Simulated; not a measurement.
## Telling polymorphs of Y2MgS4 apart by ²⁵Mg

Computed with an electronic-structure code: DFT, r2SCAN, plane waves and PAW, scalar-relativistic, 500 eV cutoff. Q(²⁵Mg) = 199.4 mb, I = 5/2. The cells come from the Materials Project (computed, not necessarily observed phases), with the atoms as given. Spin–orbit coupling is left out.

Q: A calculated ²⁵Mg parameter set reads: |C_Q| = 2.96 MHz, η = 0.25. Which structure does it belong to?
A.
Y2MgS4
Space group Cmc2_1 (No. 36); a = 3.7835, b = 12.4773, c = 12.8446 Å.

```csv
site,Wyckoff,site symmetry,x,y,z
Y1,4a,m..,0.5000,0.1181,0.2154
Y3,4a,m..,0.5000,0.3622,0.4174
Mg,4a,m..,0.5000,0.3737,0.0539
S7,4a,m..,0.5000,0.7107,0.3649
S9,4a,m..,0.5000,0.0118,0.0041
S11,4a,m..,0.5000,0.7385,0.1043
S13,4a,m..,0.5000,0.4630,0.2320
```
B.
Y2MgS4
Space group Fd-3m:1 (No. 227); a = 11.1416 Å.

```
site  Wyckoff  site symmetry       x       y       z
   Y      16c           .-3m  0.3750  0.6250  0.8750
  Mg       8b           -43m  0.0000  0.0000  0.5000
   S      32e            .3m  0.3795  0.3795  0.8795
```
C.
Y2MgS4
Space group I-42d (No. 122); a = 8.2057, c = 8.5346 Å.

```csv
site,Wyckoff,site symmetry,x,y,z
Y,8d,.2.,0.1326,0.2500,0.6250
Mg,4a,-4..,0.0000,0.0000,0.0000
S,16e,1,0.0663,0.1959,0.3122
```

A: A. Y2MgS4 in Cmc2_1 gives |C_Q| = 2.96 MHz, η = 0.25; there Mg has 6 S at 2.54–2.65 Å. Y2MgS4 in Fd-3m gives no gradient; there Mg has 4 S at 2.50 Å. Y2MgS4 in I-42d gives |C_Q| = 9.93 MHz, η = 0.00; there Mg has 4 S at 2.61 Å; also 4 S at 3.16 Å.

Time and hardware: 3 timed runs behind this (inputs of 14 atoms) needed 45 s to 4.5 min of wall time each, on one thread of Arm Neoverse V1. Launch command: `dft run input.yaml --threads 1 --pin off --max-ram 2560MiB --backend cpu --events-out ev --progress --plain --runs-dir out`. The hosts were shared with other jobs. The program was a development build.
